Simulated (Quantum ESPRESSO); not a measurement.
# Ge4PGaSi2: input and log of a self-consistent run

A calculation, not a measurement. The program is pw.x of Quantum ESPRESSO 7.5 (plane-wave density functional theory). The cell is made up: 8 atoms on a zincblende/diamond lattice, with randomly drawn elements, strain and displacements, not relaxed. PseudoDojo standard norm-conserving files (v0.5 for PBE, v0.4.1 for LDA and PBEsol) set the functional; there is no spin polarisation, spin-orbit coupling or dispersion term, and the masses in the input are unused placeholders.

Input:

```
&control calculation='scf', pseudo_dir='./dojo.nc.sr.pbe.v0_5.standard.upf', outdir='./o', disk_io='medium', tprnfor=.true., tstress=.true. /
&system ibrav=0, nat=8, ntyp=4, nbnd=51, ecutwfc=79.96652505, nosym=.true., tot_charge=0,
 occupations='smearing', smearing='fd', degauss=0.0073498644
/
&electrons conv_thr=7.350e-09, electron_maxstep=60, /
ATOMIC_SPECIES
Ga 1.0 Ga.upf
Ge 1.0 Ge.upf
P 1.0 P.upf
Si 1.0 Si.upf
CELL_PARAMETERS angstrom
5.5801 0.0 0.0
0.0 5.5801 0.0
0.0 0.0 5.5801
ATOMIC_POSITIONS angstrom
Ge 0.0006 -0.017 0.0364
Ge 0.0089 2.8699 2.8244
P 2.8023 -0.0615 2.7064
Ga 2.7182 2.661 0.0768
Si 1.4645 1.4619 1.4241
Si 1.4541 4.2376 4.1068
Ge 4.2129 1.5475 4.0895
Ge 4.1849 4.1669 1.4426
K_POINTS automatic
6 6 6 1 1 1
```

The log is shortened where brackets say so; the opening notice, blank lines, dates and the lines on written files are dropped, and the path of the files is cut. It prints rydbergs, bohrs and kilobars, and counts compression as positive stress.

```
     Program PWSCF v.7.5
     Parallel version (MPI & OpenMP), running on       1 processor cores
     Number of MPI processes:                 1
     Threads/MPI process:                     1
     [start-up lines left out]
     bravais-lattice index     =            0
     lattice parameter (alat)  =      10.5449  a.u.
     unit-cell volume          =    1172.5262 (a.u.)^3
     number of atoms/cell      =            8
     number of atomic types    =            4
     number of electrons       =        82.00
     number of Kohn-Sham states=           51
     kinetic-energy cutoff     =      79.9665  Ry
     charge density cutoff     =     319.8661  Ry
     scf convergence threshold =      7.3E-09
     mixing beta               =       0.7000
     number of iterations used =            8  plain     mixing
     Exchange-correlation= PBE
                           (   1   4   3   4   0   0   0)
     [axes and pseudopotential details left out]
   Cartesian axes
     site n.     atom                  positions (alat units)
         1        Ge     tau(   1) = (   0.0001075  -0.0030465   0.0065232  )
         2        Ge     tau(   2) = (   0.0015950   0.5143098   0.5061558  )
         3        P      tau(   3) = (   0.5021953  -0.0110213   0.4850092  )
         4        Ga     tau(   4) = (   0.4871239   0.4768732   0.0137632  )
         5        Si     tau(   5) = (   0.2624505   0.2619846   0.2552105  )
         6        Si     tau(   6) = (   0.2605867   0.7594129   0.7359725  )
         7        Ge     tau(   7) = (   0.7549865   0.2773248   0.7328722  )
         8        Ge     tau(   8) = (   0.7499686   0.7467429   0.2585258  )
     number of k points=   108  Fermi-Dirac smearing, width (Ry)=  0.0073
     Number of k-points >= 100: set verbosity='high' to print them.
     Dense  grid:   113081 G-vectors     FFT dimensions: (  64,  64,  64)
     Estimated max dynamical RAM per process >     167.91 MB
     Initial potential from superposition of free atoms
     starting charge      81.9927, renormalised to      82.0000
     Starting wfcs are   57 randomized atomic wfcs
     total cpu time spent up to now is       77.0 secs
     per-process dynamical memory:    95.6 Mb
     Self-consistent Calculation
     iteration #  1     ecut=    79.97 Ry     beta= 0.70
     Davidson diagonalization with overlap
     ethr =  1.00E-02,  avg # of iterations =  3.7
     Threshold (ethr) on eigenvalues was too large:
     Diagonalizing with lowered threshold
     Davidson diagonalization with overlap
     ethr =  1.99E-04,  avg # of iterations =  6.7
     total cpu time spent up to now is      411.2 secs
     total energy              =    -898.20370079 Ry
     estimated scf accuracy    <       0.17730494 Ry
     iteration #  2     ecut=    79.97 Ry     beta= 0.70
     Davidson diagonalization with overlap
     ethr =  2.16E-04,  avg # of iterations =  2.0
     total cpu time spent up to now is      533.8 secs
     total energy              =    -898.20800134 Ry
     estimated scf accuracy    <       0.03418509 Ry
     iteration #  3     ecut=    79.97 Ry     beta= 0.70
     Davidson diagonalization with overlap
     ethr =  4.17E-05,  avg # of iterations =  3.0
     total cpu time spent up to now is      680.9 secs
     total energy              =    -898.21640477 Ry
     estimated scf accuracy    <       0.02709680 Ry
     iteration #  4     ecut=    79.97 Ry     beta= 0.70
     Davidson diagonalization with overlap
     ethr =  3.30E-05,  avg # of iterations =  2.0
     total cpu time spent up to now is      821.9 secs
     total energy              =    -898.22141284 Ry
     estimated scf accuracy    <       0.00056603 Ry
     iteration #  5     ecut=    79.97 Ry     beta= 0.70
     Davidson diagonalization with overlap
     c_bands:  1 eigenvalues not converged
     c_bands:  1 eigenvalues not converged
     c_bands:  1 eigenvalues not converged
     ethr =  6.90E-07,  avg # of iterations =  8.2
     total cpu time spent up to now is     1015.5 secs
     total energy              =    -898.22160055 Ry
     estimated scf accuracy    <       0.00014370 Ry
     iteration #  6     ecut=    79.97 Ry     beta= 0.70
     Davidson diagonalization with overlap
     ethr =  1.75E-07,  avg # of iterations =  2.1
     total cpu time spent up to now is     1140.3 secs
     total energy              =    -898.22163368 Ry
     estimated scf accuracy    <       0.00001652 Ry
     iteration #  7     ecut=    79.97 Ry     beta= 0.70
     Davidson diagonalization with overlap
     ethr =  2.01E-08,  avg # of iterations =  2.0
     total cpu time spent up to now is     1263.9 secs
     total energy              =    -898.22163753 Ry
     estimated scf accuracy    <       0.00000125 Ry
     iteration #  8     ecut=    79.97 Ry     beta= 0.70
     Davidson diagonalization with overlap
     ethr =  1.52E-09,  avg # of iterations =  3.0
     total cpu time spent up to now is     1411.5 secs
     total energy              =    -898.22163788 Ry
     estimated scf accuracy    <       0.00000014 Ry
     iteration #  9     ecut=    79.97 Ry     beta= 0.70
     Davidson diagonalization with overlap
     ethr =  1.68E-10,  avg # of iterations =  2.3
     total cpu time spent up to now is     1572.0 secs
     total energy              =    -898.22163792 Ry
     estimated scf accuracy    <       0.00000002 Ry
     iteration # 10     ecut=    79.97 Ry     beta= 0.70
     Davidson diagonalization with overlap
     ethr =  2.01E-11,  avg # of iterations =  3.0
     total cpu time spent up to now is     1746.6 secs
     End of self-consistent calculation
     [lines on levels left out]
!    total energy              =    -898.22163793 Ry
     estimated scf accuracy    <          2.9E-09 Ry
     smearing contrib. (-TS)   =      -0.00200635 Ry
     internal energy E=F+TS    =    -898.21963158 Ry
     The total energy is F=E-TS. E is the sum of the following terms:
     one-electron contribution =    -514.93488527 Ry
     hartree contribution      =     311.55842441 Ry
     xc contribution           =    -226.73253321 Ry
     ewald contribution        =    -468.11063752 Ry
     convergence has been achieved in  10 iterations
     Forces acting on atoms (cartesian axes, Ry/au):
     atom    1 type  2   force =     0.02376836    0.03679686   -0.02702712
     atom    2 type  2   force =     0.06463130    0.00211327   -0.02811224
     atom    3 type  3   force =    -0.01469505    0.05190034    0.02949338
     atom    4 type  1   force =     0.03973653    0.07355824   -0.06452698
     atom    5 type  4   force =    -0.06039224   -0.06694818    0.03189137
     atom    6 type  4   force =     0.01178142   -0.00954906    0.05286206
     atom    7 type  2   force =    -0.04147744   -0.07045742    0.06275149
     atom    8 type  2   force =    -0.02335289   -0.01741403   -0.05733196
     Total force =     0.222448     Total SCF correction =     0.000277
     Computing stress (Cartesian axis) and pressure
          total   stress  (Ry/bohr**3)                   (kbar)     P=       30.05
   0.00023061   0.00013520  -0.00019784           33.92       19.89      -29.10
   0.00013520   0.00016254  -0.00014187           19.89       23.91      -20.87
  -0.00019784  -0.00014187   0.00021970          -29.10      -20.87       32.32
     init_run     :     67.91s CPU     76.72s WALL (       1 calls)
     electrons    :   1612.58s CPU   1669.62s WALL (       1 calls)
     forces       :     25.84s CPU     26.06s WALL (       1 calls)
     stress       :     90.03s CPU     90.28s WALL (       1 calls)
     [timing details left out]
     PWSCF        :  29m57.08s CPU  31m 4.72s WALL
     JOB DONE.
```

In other units: free energy -12220.928 eV for the cell, pressure 3.01 GPa, largest force component 1.891 eV/Å. A rerun of a related cell, with the same atoms placed differently, at 1377 eV and a 8 x 8 x 8 mesh moved values by no more than 0.002 eV in energy, 0.03 GPa in stress and 0.009 eV/Å in force.